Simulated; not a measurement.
A starting guess for V$_{3}$Ge:

```
CELL_PARAMETERS angstrom
      0.00000     3.10162     3.10162
      3.10162     0.00000     3.10162
      3.10162     3.10162     0.00000
ATOMIC_POSITIONS crystal
  Ge 0.00000 0.00000 0.00000
  V  0.50000 0.50000 0.50000
  V  0.25000 0.25000 0.25000
  V  0.75000 0.75000 0.75000
```
Starting moments (μB, in the order of the atoms Ge V V V): 0.0 2.0 2.0 2.0.

### Question
What pressure does PBE (plane waves, PAW) find here?

### Answer
-13.8 GPa.

### Question
Cell and atoms are relaxed under the start's symmetry. What changes?

### Answer
The volume shrinks by 9.1 % and the energy changes by -63 meV/atom; space group Fm-3m. Structure at the end of this first relaxation, on a coarse k-mesh:
```
CELL_PARAMETERS angstrom
      0.00000     3.00487     3.00487
      3.00487     0.00000     3.00487
      3.00487     3.00487     0.00000
ATOMIC_POSITIONS crystal
  Ge 0.00000 0.00000 0.00000
  V  0.50000 0.50000 0.50000
  V  0.25000 0.25000 0.25000
  V  0.75000 0.75000 0.75000
```

A made-up cell: these elements were put on the sites of a structure type; neither database checked (COD, Materials Project) lists it. COD files the formula under space group No. 223, so this cell is another polymorph or a model. Whether it is the stable phase at ambient conditions was not checked. The cell was relaxed with PBE under the symmetry of its start, as lowered by the spin order; its stability against distortions is not shown here. The runs shown start from the moments given; the last run of the workflow is ferrimagnetic, chosen from 4 collinear starts compared on coarse meshes (ties went to the first, and starts can fall back to one state), not a proven ground state.

Potentials: the later of the program's two PAW sets.
